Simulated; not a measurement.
Input:

Input:
```yaml
crystal:
  lattice:
    - [1.5371221668, -2.2173342607, 0.0]
    - [1.5371221668, 2.2173342607, 0.0]
    - [0.0, 0.0, 4.2260154436]
  atoms:
    - { symbol: V, position: [0.5, 0.5, 0.5] }
    - { symbol: Mo, position: [0.0, 0.0, 0.0] }
kpoints:
  mp_grid: { grid: [16, 16, 10] }
hamiltonian:
  xc: r2scan
  pseudopotentials: { kind: paw }
scf:
  occupations: { method: gaussian, width: 0.1 }
relax:
  f_tol: 0.01
  max_steps: 60
  cell: { stress_tol: 0.015 }
output: { eigenvalues: true }
```

Output (shortened):

```
Pseudopotential: V, paw, valence charge 13
Pseudopotential: Mo, paw, valence charge 14
Functional definition: r2SCAN
Crystal: 2 atoms, lattice volume = 28.807 Å³
Basis set: ecut = 500 eV, 727 PW (Γ), exchange–correlation on 80×80×128 points (64 copies of the dense FFT grid, shifted against one another)
Bands: 18, of which v1, the nominal top of the filled ones, is band 14 counted from 1 (13 counted from 0)
Symmetry: 8 space group operations
Space group: Cmmm (ITA 65), of the structure as read, at distance tolerance 3.1e-5 Å
k-points: 438 of 2560
SCF 1 converged in 8 iterations: F = -7884.877198 eV  dr2 = 6.18e-9
relax step   1: F+E_penalty+E_count = -7884.87719803 eV  Δ(F+E_penalty+E_count) = +0.000e0 eV  max|allowed force component| = 0.0 eV/Å  Δτ_max = 0.0000 Å  P = -0.110 GPa  Ω = 28.807 Å³  (8 SCF iters, dr2 threshold 1.00e-7 eV, accepted)
Crystal: 2 atoms, lattice volume = 28.784 Å³
SCF 2 converged in 5 iterations: F = -7884.877203 eV  dr2 = 4.82e-8
relax step   2: F+E_penalty+E_count = -7884.87720298 eV  Δ(F+E_penalty+E_count) = -4.956e-6 eV  max|allowed force component| = 0.0 eV/Å  Δτ_max = 0.0000 Å  P = +0.092 GPa  Ω = 28.784 Å³  energy of the carried Pulay correction = +9.618e-6 eV  (5 SCF iters, dr2 …
Crystal: 2 atoms, lattice volume = 28.793 Å³
SCF 3 converged in 10 iterations: F = -7884.877232 eV  dr2 = 2.31e-13
relax step   3: F+E_penalty+E_count = -7884.87723201 eV  Δ(F+E_penalty+E_count) = -3.398e-5 eV  max|allowed force component| = 0.0 eV/Å  Δτ_max = 0.0000 Å  P = +0.008 GPa  Ω = 28.793 Å³  energy of the carried Pulay correction = +5.726e-6 eV  (10 SCF iters, accepted)
Crystal: 2 atoms, lattice volume = 28.792 Å³
SCF 4 converged in 4 iterations: F = -7884.877235 eV  dr2 = 7.11e-9
relax step   4: F+E_penalty+E_count = -7884.87723456 eV  Δ(F+E_penalty+E_count) = -2.549e-6 eV  max|allowed force component| = 0.000e0 eV/Å  Δτ_max = 0.0000 Å  P = +0.018 GPa  Ω = 28.792 Å³  energy of the carried Pulay correction = +6.210e-6 eV  (4 SCF iters, …
Crystal: 2 atoms, lattice volume = 28.795 Å³
SCF 5 converged in 6 iterations: F = -7884.877236 eV  dr2 = 1.05e-9
relax step   5: F+E_penalty+E_count = -7884.87723583 eV  Δ(F+E_penalty+E_count) = -1.277e-6 eV  max|allowed force component| = 0.0 eV/Å  Δτ_max = 0.0000 Å  P = -0.006 GPa  Ω = 28.795 Å³  energy of the carried Pulay correction = +4.802e-6 eV  (6 SCF iters, dr2 …
Crystal: 2 atoms, lattice volume = 28.795 Å³
SCF 6 converged in 6 iterations: F = -7884.877230 eV  dr2 = 1.24e-13
relax step   6: F+E_penalty+E_count = -7884.87722962 eV  Δ(F+E_penalty+E_count) = +6.216e-6 eV  max|allowed force component| = 0.0 eV/Å  Δτ_max = 0.0000 Å  P = -0.006 GPa  Ω = 28.795 Å³  stress off target by 1.43e-2 GPa  SCF on the basis re-selected at this …
SCF converged after 6 iterations
Stability not checked: this state was not tested for a lower state beside it, because too few of the mixer's solves of this state at the end of the SCF gave a …
Free energy (F): -7884.877230 eV
Harris-Foulkes:  -7884.877230 eV  (|F-HF|=3.64e-12)
Internal energy: -7884.870063 eV  (E = F + TS)
E sigma→0 (E₀):  -7884.873646 eV
Entropy (-TS):   -0.007166 eV (-3.583 meV/atom)
Fermi energy:    18.923020 eV
--- Per-component energies (eV) ---
  E_band       = -219.530255
  E_kinetic    = 777.543942
  E_local      = -1662.353013  (includes V_loc(G=0)·N_el)
  E_nonlocal   = 96.667474
  E_hartree    = 664.821364
  E_xc         = -305.674802
  E_vxc        = -441.547448  (∫ρ·V_xc dr)
  E_paw        = -4338.381727  (= ΣΔE_a)
  E_vpaw       = -348.938232  (= ΣTr[D̂ρ^β])
  E_aug_tail   = 0.000186  (compensation charges beyond the density's cutoff)
  E_vtau       = 29.454112  (kinetic-family band-sum trace: ∫τ·v_τ [+ j·A + Jᵃ·Aᵃ] dr)
  E_ewald      = -3117.006501
  E_core_change = -0.486985  (= ΣΔE_core)
  E_smearing   = -0.007166  (= −TS)
  E_closure    =  0.000000  (closes the sum)
  Σ components = -7884.877230   (vs F -7884.877230, Δ=0.00e0)
--- Forces (eV/Å), atoms counted from 1 ---
  atom   1  V      0.00000000     0.00000000     0.00000000
  atom   2  Mo     0.00000000     0.00000000     0.00000000
  max |Σ_I F_I| component: 0.0 eV/Å
--- Stress (GPa, compression-positive) ---
        0.003742       0.000000       0.000000
        0.000000      -0.006220       0.000000
        0.000000       0.000000      -0.014270
  P = ⅓ Tr σ = -0.0056 GPa (-0.056 kbar)
--- Band table (eV; the first three rows and the last of 438) ---
  k-point 0: bands = ["-47.4969", "-43.4909", "-20.3283", "-19.9955", "-19.8377", "-16.7172", "-16.2829", "-16.0712", "11.7747", "14.4436", "16.5387", "18.3488", "18.6977", "19.2176", "21.1936", "21.2403", "21.2991", "21.6049"]
  k-point 1: bands = ["-47.4965", "-43.4916", "-20.3181", "-19.9944", "-19.8377", "-16.7317", "-16.2848", "-16.0711", "11.8932", "14.4794", "16.5725", "18.4494", "18.7123", "19.1628", "20.7954", "21.2891", "21.2899", "21.5140"]
  k-point 2: bands = ["-47.4955", "-43.4935", "-20.2908", "-19.9917", "-19.8376", "-16.7700", "-16.2896", "-16.0710", "12.2357", "14.5661", "16.6675", "18.7343", "18.7470", "19.0134", "20.0684", "21.1067", "21.2633", "21.3156"]
  k-point 437: bands = ["-47.3817", "-43.2162", "-20.4042", "-20.2029", "-20.1151", "-17.4859", "-16.8472", "-16.5997", "14.6927", "15.5587", "16.8192", "17.4291", "18.7891", "19.4587", "20.1402", "20.2634", "22.3804", "24.2559"]
--- Relaxed structure (5 steps of the walk, 4 accepted, 1 SCFs on fresh bases) ---
  F+E_penalty+E_count = -7884.87722962 eV   max|allowed force component| = 0.0 eV/Å   (the final SCF, on the basis selected at the relaxed cell)
  cell:  # Å, volume = 28.7954 Å³
    - [1.5357383043305088, -2.219422809014786, 0.0]
    - [1.5357383043305088, 2.219422809014786, 0.0]
    - [0.0, 0.0, 4.224123184904005]
  atoms:
    - { symbol: V, position: [0.5, 0.5, 0.49999999999999994] }
    - { symbol: Mo, position: [0.0, 0.0, 0.0] }
```

Cost: roughly 120 core-seconds on shared cores.

The workflow started from a Materials Project entry (that database holds measured and hypothetical structures alike); the Crystallography Open Database copy checked does not list it. With V and Mo taken as one species the cell is an orthorhombically distorted body-centred cubic lattice (Im-3m only at a loose tolerance), so it may be an ordered model of a mixed-site phase. Whether it is the stable phase at ambient conditions was not checked. The cell was relaxed with r²SCAN under the symmetry of its start; its stability against distortions is not shown here. No spin polarisation was allowed. Spin–orbit coupling is left out wherever it is not named.

Potentials: the later of the program's two PAW sets.

The program is a plane-wave DFT code.
